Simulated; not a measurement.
## MnReS3: settings compared

Run with:

```bash
dft run input.yaml --threads 1 --pin off --max-ram 2560MiB --backend cpu --events-out ev --progress --plain --runs-dir out
```

input.yaml:

```yaml
crystal:
  lattice:
    - [3.617851, 0.0, 0.0]
    - [1.808926, -5.846451, 0.0]
    - [0.0, 0.0, -8.419258]
  atoms:
    - { symbol: S, position: [0.08702, 0.82596, 0.75] }
    - { symbol: S, position: [0.91298, 0.17404, 0.25] }
    - { symbol: Mn, position: [0.0, 0.0, 0.0] }
    - { symbol: Mn, position: [0.0, 0.0, 0.5] }
    - { symbol: Re, position: [0.74949, 0.50102, 0.75] }
    - { symbol: Re, position: [0.25051, 0.49898, 0.25] }
    - { symbol: S, position: [0.35334, 0.29332, 0.93962] }
    - { symbol: S, position: [0.64666, 0.70668, 0.43962] }
    - { symbol: S, position: [0.64666, 0.70668, 0.06038] }
    - { symbol: S, position: [0.35334, 0.29332, 0.56038] }
  symmetry: { tolerance: 0.0003 }
kpoints:
  mp_grid: { grid: [5, 5, 2], shift: [0, 0, 0] }
magnetization:
  spin_polarized: false
scf:
  occupations: { method: fermi_dirac, width: 0.0514 }
hamiltonian:
  pseudopotentials: { kind: paw }
  xc: pbesol
basis:
  ecutwfc: 420
output:
  forces: true
  stress: true
  eigenvalues: true
```

Origin of the cell: a known structure type with other elements, at an estimated volume, so it need not be a known compound.

Output of this run (shortened):

```
SCF iter   1: F=—  HF=-34517.503822 eV  Δρ=1.69e-2  dr2=2.78e-1
SCF iter   2: F=—  HF=-34517.466221 eV  Δρ=6.83e-3  dr2=5.19e-2
SCF iter   3: F=—  HF=-34517.459318 eV  Δρ=3.57e-3  dr2=1.49e-2
SCF iter   4: F=—  HF=-34517.457158 eV  Δρ=1.57e-3  dr2=1.65e-3
SCF iter   5: F=—  HF=-34517.456940 eV  Δρ=4.43e-4  dr2=2.97e-4
SCF iter   6: F=—  HF=-34517.456954 eV  Δρ=3.41e-4  dr2=1.36e-4
SCF iter   7: F=—  HF=-34517.456956 eV  Δρ=1.16e-4  dr2=2.44e-5
SCF iter   8: F=—  HF=-34517.456944 eV  Δρ=4.49e-5  dr2=4.36e-6
SCF iter   9: F=—  HF=-34517.456945 eV  Δρ=1.67e-5  dr2=5.73e-7
SCF iter  10: F=—  HF=-34517.456945 eV  Δρ=6.90e-6  dr2=1.01e-7
SCF iter  11: F=-34517.456945 eV  HF=-34517.456945 eV  Δρ=4.52e-6  dr2=2.05e-8
SCF 1 converged in 11 iterations: F = -34517.456945 eV  dr2 = 2.05e-8
SCF converged after 11 iterations
Free energy (F): -34517.456945 eV
Harris-Foulkes:  -34517.456945 eV  (|F-HF|=9.15e-9)
Internal energy: -34517.266882 eV  (E = F + TS)
E sigma→0 (E₀):  -34517.361913 eV
Entropy (-TS):   -0.190063 eV (-19.006 meV/atom)
Fermi energy:    10.735764 eV
--- Per-component energies (eV) ---
  E_band       = -998.771098
  E_kinetic    = 2294.118922
  E_local      = -8068.927188  (includes V_loc(G=0)·N_el)
  E_nonlocal   = 770.624712
  E_hartree    = 3160.969712
  E_xc         = -1584.075027
  E_vxc        = -1396.082417  (∫ρ·V_xc dr)
  E_paw        = -23109.861316  (= ΣΔE_a)
  E_vpaw       = -920.443035  (= ΣTr[D̂ρ^β])
  E_aug_tail   = -0.000167  (compensation charges beyond the density's cutoff)
  E_ewald      = -7981.294049
  E_core_change = 1.177519  (= ΣΔE_core)
  E_smearing   = -0.190063  (= −TS)
  Σ components = -34517.456945   (vs F -34517.456945, Δ=0.00e0)
--- Forces (eV/Å), atoms counted from 1 ---
  atom   1  S     -0.000000     1.240120     0.000000
  atom   2  S      0.000000    -1.240120    -0.000000
[… 3 lines left out …]
  atom   6  Re     0.000000    -0.053175     0.000000
  atom   7  S      0.000000    -0.248216    -0.356107
  atom   8  S     -0.000000     0.248216    -0.356107
  atom   9  S     -0.000000     0.248216     0.356107
  atom  10  S      0.000000    -0.248216     0.356107
  max |Σ_I F_I| component: 2.22e-16 eV/Å
--- Stress (GPa, compression-positive) ---
      -29.674907      -0.000000       0.000000
       -0.000000     -22.822748       0.000000
        0.000000       0.000000     -24.944627
  P = ⅓ Tr σ = -25.8141 GPa (-258.141 kbar)
```

The same input was run again with these changes:

1. `scf.initial_density.chi_scale` default → 0.3
2. `kpoints.mp_grid.shift` [0, 0, 0] → [0.5, 0.5, 0.5]
3. `hamiltonian.hubbard` default → { sites: [{ species: Mn, l: d, u_eff: 3.0 }], double_counting: amf }; `basis.ecutwfc` 420 → "29.4 Ry"
4. `crystal.atoms[0].symbol` S → Xx; `scf.max_iter` default → 60

| run | end | SCF iterations | P (GPa) | max force component (eV/Å) | gap on mesh (eV) | moment (μB) | ΔE(σ→0) (meV/atom) |
| --- | --- | --- | --- | --- | --- | --- | --- |
| base | converged | 11 | -25.81 | 1.240 | none | – | 0 |
| 1 | converged | 19 | -25.81 | 1.240 | none | – | 0.00 |
| 2 | converged | 11 | -25.95 | 1.251 | none | – | -7.14 |
| 3 | converged | 29 | -23.82 | 1.809 | none | – | – |
| 4 | input refused | 0 | – | – | – | – | – |

Energies are compared only where functional, datasets, charge and starting cell are the same.

Caveats of the base run: no spin polarisation, so a magnetic state may lie lower; no spin-orbit coupling, though heavy elements are present; the given cell is far from equilibrium, with atoms too close or a volume far off; the k mesh is coarse if the cell is a metal.

Run 2: the k mesh keeps only part of the crystal's symmetry.
Run 3: the cutoff lies below the datasets' advice.

The base run ran for 8.8 s on 1 thread of Intel(R) Xeon(R) Platinum 8488C (Sapphire Rapids) (shared host), peak memory 0.57 GiB, from the program's own first density.
